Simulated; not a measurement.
Consider the following.

CaO:
```xyz
2
Lattice="0.0000 2.3834 2.3834 2.3834 0.0000 2.3834 2.3834 2.3834 0.0000" Properties=species:S:1:pos:R:3 pbc="T T T"
Ca     0.0000     0.0000     0.0000
O      2.3834     2.3834     2.3834
```

This is the PBEsol-relaxed structure.

Task: All from PBEsol in a plane-wave PAW code, unless another level is named. Estimate the smallest direct gap on the standard path.

Result: 3.92 eV.

Task: What about the HSE06 gap on the PBEsol cell?

Result: 5.31 eV.

Task: And the formation energy from the elements (no fitted shifts)?

Result: -3.01 eV/atom.

Task: What about the hole effective mass, band 3 of 3 at the edge?

Result: 0.34 along [100], 0.43 along [110], 0.47 along [111] (mₑ).

Task: What about the hole effective mass, band 2 of 3 at the edge?

Result: 2.8 along [100], 1.0 along [110], 1.3 along [111] (mₑ).

Task: What about the conduction-band minimum?

Result: at X (3 equivalent valleys).

Space group Fm-3m (rock salt). Symmetry was held in the PBEsol relaxation. The volume moved by -56 % from the start of the relaxation. The references are the lowest solids computed at this level, not always the standard phases (solids in place of the gases).

Potentials: the earlier of the program's two PAW sets. The files were generated under PBE; for other functionals the program regenerates the frozen cores, and for LDA and PBEsol the local potential too.
